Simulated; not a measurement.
ThS in the rocksalt structure

Computed with an electronic-structure code (plane waves, PAW, 420 eV cutoff): LDA, scalar-relativistic, no spin polarisation, Γ-centred 10×10×10 mesh, 0.05 eV Gaussian smearing; PAW files: the program's generated set soft_2.

```yaml
crystal:
  lattice:
    - [0.00000, 2.81315, 2.81315]
    - [2.81315, 0.00000, 2.81315]
    - [2.81315, 2.81315, 0.00000]
  atoms:
    - { symbol: Th, position: [0.50000, 0.50000, 0.50000] }
    - { symbol: S, position: [0.00000, 0.00000, 0.00000] }
```

The start was a prototype's sites filled with these elements; the Crystallography Open Database holds the compound in this structure.

Cell and atoms are those of this level's equilibrium.

The cell has space group Fm-3m (read at 0.01 Å). In it the stress is 0.00, 0.00, 0.00, 0.00, 0.00, 0.00 GPa and the largest force component 0.000 eV/Å. Each change below starts from this cell, without further relaxation. Stress is in GPa, positive in compression, in the order xx, yy, zz, yz, xz, xy; energies are counted from the cell above and are free energies with the smearing's entropy, which match forces and stress in a metal.

Problem. What happens when atom 2 (S) is moved by 0.05 Å along x?

Solution. The energy changes by 11.7 meV per cell, and the force on it along the shift is -0.469 eV/Å (−F/u = 9.39 eV/Å²). Stress: 0.39, 0.00, 0.00, 0.00, 0.00, 0.00.
```tsv
atom	Fx (eV/Å)	Fy	Fz
Th1	0.469	0.000	0.000
S2	-0.469	0.000	0.000
```
In a harmonic crystal the energy would rise by −½F·u = ½ × 9.39 × 0.05² eV = 11.7 meV, which matches.

Problem. What stress follows from an engineering strain of 2 % in zz, atoms carried along?

Solution. -0.55, -0.55, -6.28, 0.00, 0.00, 0.00 GPa; the energy changes by 18.3 meV per cell.
The change of the stress over the strain gives a clamped-atom stiffness of about 314 GPa for this component, a secant value that lies under the elastic constant in tension and over it in compression, by several per cent for each per cent of strain.
In a harmonic crystal the energy would rise by V(½Cε² − σ₀ε), with σ₀ the stress of the unstrained cell, = 17.5 meV, close to the run's value; the rest has the sign of the anharmonic part, which a secant stiffness overstates.

Spin–orbit coupling, which matters for such heavy elements, is left out.

Cost: 3 timed runs behind this (LDA single point; inputs of 2 atoms) took 2 to 4.1 s of wall time each, on 4 threads (processor not recorded). Launch command: `dft run input.yaml --threads 4 --pin off --max-ram 4096MiB --backend cpu --events-out ev --progress --plain --runs-dir out`. The program was a development build.
